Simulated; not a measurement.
Relaxed-ion elastic tensor of ZnGa$_{2}$O$_{4}$ (spinel, Fd-3m) in GPa (Voigt order), r²SCAN in a plane-wave PAW code; density 6.18 g/cm³, 10.31 Å³ per atom.

```
271  161  161  0.0  0.0  0.0
161  271  161  0.0  0.0  0.0
161  161  271  0.0  0.0  0.0
0.0  0.0  0.0  119  0.0  0.0
0.0  0.0  0.0  0.0  119  0.0
0.0  0.0  0.0  0.0  0.0  119
```

Question: Is the crystal mechanically stable?

Answer: Yes: the smallest eigenvalue of C is 110 GPa.

Question: Work out the Voigt, Reuss and Hill averages.

Answer: K_V = 198, K_R = 198, K_H = 198; G_V = 93.3, G_R = 81.3, G_H = 87.3 GPa.

Question: Give Young's modulus, Poisson's ratio, Pugh's ratio and the universal anisotropy index.

Answer: E = 9KG/(3K + G) = 228 GPa; ν = 0.31; K/G = 2.26 (ductile by the Pugh limit of 1.75); A_U = 5G_V/G_R + K_V/K_R − 6 = 0.74.

Question: Estimate the sound speeds and the Debye temperature.

Answer: v_l = √((K + 4G/3)/ρ) = 7130 m/s, v_t = √(G/ρ) = 3760 m/s, mean 4200 m/s; Θ = (h/k)(3n/4πV)^(1/3) v_m = 575 K.

Question: Give the Zener ratio and Young's modulus along [100], [110] and [111].

Answer: A = 2C44/(C11 − C12) = 2.15; 1/E = S11 − 2(S11 − S12 − S44/2)Γ with Γ = 0, 1/4, 1/3 gives 152, 239, 297 GPa.

Question: Solve the Christoffel equation for the three sound speeds along [100], [110], [111].

Answer: Eigenvalues of C_ijkl n_j n_l equal ρv². In km/s, slowest first: [100] 4.38, 4.38, 6.62; [110] 2.99, 4.38, 7.36; [111] 3.52, 3.52, 7.59.

The r²SCAN relaxation kept the symmetry of its start; of distortions, only those at the zone centre were tested.

Potentials: the later of the program's two PAW sets.
